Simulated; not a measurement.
CaTiF6:
```
CaTiF6
1.0
    2.86525     1.65425     4.68196
   -2.86525     1.65425     4.68196
    0.00000    -3.30850     4.68196
Ca Ti F
1 1 6
Direct
  0.50000   0.50000   0.50000
  0.00000   0.00000   0.00000
  0.77165   0.77165   0.22843
  0.22835   0.22835   0.77157
  0.22843   0.77165   0.77165
  0.77157   0.22835   0.22835
  0.77165   0.22843   0.77165
  0.22835   0.77157   0.22835
```

Cartesian axes are those of the cell as given.

**Question.** Give the high-frequency dielectric tensor and the Born effective charge tensors of the independent atoms from DFPT, LDA (plane waves, PAW).

**Answer.** 
ε∞:
```
2.20  0.00  0.00
0.00  2.20  0.00
0.00  0.00  2.20
```
Z* of atom 1 (Ca), rows: field, columns: displacement, in e:
```
2.81  0.00  0.00
0.00  2.81  0.00
0.00  0.00  2.81
```
Z* of atom 2 (Ti), rows: field, columns: displacement, in e:
```
4.52  0.00  0.00
0.00  4.52  0.00
0.00  0.00  4.52
```
Z* of atom 3 (F), rows: field, columns: displacement, in e:
```
-0.58   0.00   0.00
 0.00  -1.86  -0.91
 0.00  -0.91  -1.22
```

Space group Fm-3m, to within a very small rhombohedral distortion. The first step of the workflow began from a Materials Project structure, measured or hypothetical; the Crystallography Open Database copy checked does not list it. COD files the formula under space group No. 166. Whether it is the stable phase at ambient conditions was not checked. The cell was relaxed with LDA under the symmetry of its start (R-3m, No. 166); the phonons show three weakly imaginary modes at Γ (12.5i to 12.7i cm⁻¹), so it may be a shallow saddle held by symmetry. No spin polarisation was allowed.

Potentials: the later of the program's two PAW sets.
